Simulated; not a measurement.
With DFT-PBEsol with PAW potentials, Si₂BSb in the trigonal phase (R3m; B on 3a, Sb on 3a, Si on 3a, Si on 3a) relaxes to a = 3.672 Å, c = 19.203 Å. B has 4 nearest neighbours from 2.15 Å (tetrahedral); Si on 3a has 4 nearest neighbours from 2.15 Å (tetrahedral). Against the elements it lies at 0.36 eV/atom, with no fitted shifts.

Electronic character: metallic (no gap).

The bulk modulus is 80.6 GPa. The highest mode at Γ lies at 575 cm^-1.

The start of the workflow was typed in or built on a structure type; neither database checked (COD, Materials Project) lists it. Its standing as an ambient phase is unchecked. Symmetry was held in the PBEsol relaxation; whether a distortion lowers the energy is not shown. The volume moved by 18 % from the start of the relaxation. Its formation energy is positive at this level, so the cell may be metastable or incomplete. As this level gives no gap, phonon frequencies hold no LO–TO term and depend on the k-mesh and smearing (Fermi–Dirac, 0.1 eV here). The references are the lowest solids computed at this level, not always the standard phases. Scalar-relativistic: spin–orbit coupling is off unless named, which matters more the heavier the elements.

Potentials: the earlier of the program's two PAW sets. The files were generated under PBE; for other functionals the program regenerates the frozen cores, and for LDA and PBEsol the local potential too.
